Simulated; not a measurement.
Input:

NaNbO3:
```xyz
20
Lattice="5.4697 0.0000 0.0000 0.0000 7.6806 0.0000 0.0000 0.0000 5.3815" Properties=species:S:1:pos:R:3 pbc="T T T"
Na     2.5611     1.9202     5.3477
Na     5.2960     1.9202     2.7245
Na     2.9086     5.7605     0.0338
Na     0.1738     5.7605     2.6570
Nb     0.0000     0.0000     0.0000
Nb     2.7349     3.8403     2.6907
Nb     0.0000     3.8403     0.0000
Nb     2.7349     0.0000     2.6907
O      0.0963     1.9202     0.4147
O      2.8312     1.9202     2.2761
O      5.3734     5.7605     4.9668
O      2.6385     5.7605     3.1054
O      1.5902     4.1458     1.1188
O      4.3251     7.3752     1.5719
O      3.8795     0.3055     4.2626
O      1.1447     3.5349     3.8096
O      3.8795     3.5349     4.2626
O      1.1447     0.3055     3.8096
O      1.5902     7.3752     1.1188
O      4.3251     4.1458     1.5719
```

This is the LDA-relaxed structure. Tensor components refer to the Cartesian frame of this cell.

Q: All from LDA (plane waves, PAW), unless another level is named. Give the bulk modulus (Birch–Murnaghan fit).

A: 131 GPa.

Q: Next, the highest zone-centre frequency (without LO–TO term)?

A: 27.41 THz.

Q: And the elastic constants (relaxed ions, GPa)?

A: C11 = 252, C22 = 283, C33 = 235, C12 = 83.8, C13 = 87.3, C23 = 41.4, C44 = 82.9, C55 = 112, C66 = 86.2.

Space group Pnma. The cell was relaxed with LDA under the symmetry of its start. At this level the phase is dynamically unstable (imaginary phonons). The run is not spin-polarised.

Potentials: the later of the program's two PAW sets.
